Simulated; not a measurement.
CaF2:
```xyz
12
Lattice="5.9034 0.0000 0.0000 0.0000 3.5642 0.0000 0.0000 0.0000 6.9522" Properties=species:S:1:pos:R:3 pbc="T T T"
Ca     1.4789     0.8911     6.1989
Ca     4.4245     2.6732     0.7533
Ca     1.4728     2.6732     2.7228
Ca     4.4306     0.8911     4.2294
F      2.8437     0.8911     1.1313
F      3.0597     2.6732     5.8209
F      0.1080     2.6732     4.6074
F      5.7954     0.8911     2.3448
F      3.7902     2.6732     2.9498
F      2.1132     0.8911     4.0024
F      5.0649     0.8911     6.4259
F      0.8385     2.6732     0.5263
```

Cartesian axes are those of the cell as given.

**Question.** Give the high-frequency dielectric tensor and the Born effective charge tensors of the independent atoms from DFPT, DFT-PBEsol with PAW potentials.

**Answer.** 
ε∞:
```
2.48  0.00  0.00
0.00  2.48  0.00
0.00  0.00  2.48
```
Z* of atom 1 (Ca), rows: field, columns: displacement, in e:
```
 2.40   0.00  -0.03
 0.00   2.40   0.00
-0.04   0.00   2.42
```
Z* of atom 5 (F), rows: field, columns: displacement, in e:
```
-1.22   0.00  -0.02
 0.00  -1.24   0.00
 0.00   0.00  -1.14
```
Z* of atom 9 (F), rows: field, columns: displacement, in e:
```
-1.17   0.00  -0.05
 0.00  -1.16   0.00
-0.05   0.00  -1.28
```

Space group Pnma. The workflow started from a Materials Project entry (that database holds measured and hypothetical structures alike); the Crystallography Open Database copy checked does not list it. It is not the phase usual at ambient conditions (space group No. 225). Symmetry was held in the PBEsol relaxation; its stability against distortions is not shown here.

Potentials: the earlier of the program's two PAW sets. The files were generated under PBE; for other functionals the program regenerates the frozen cores, and for LDA and PBEsol the local potential too.
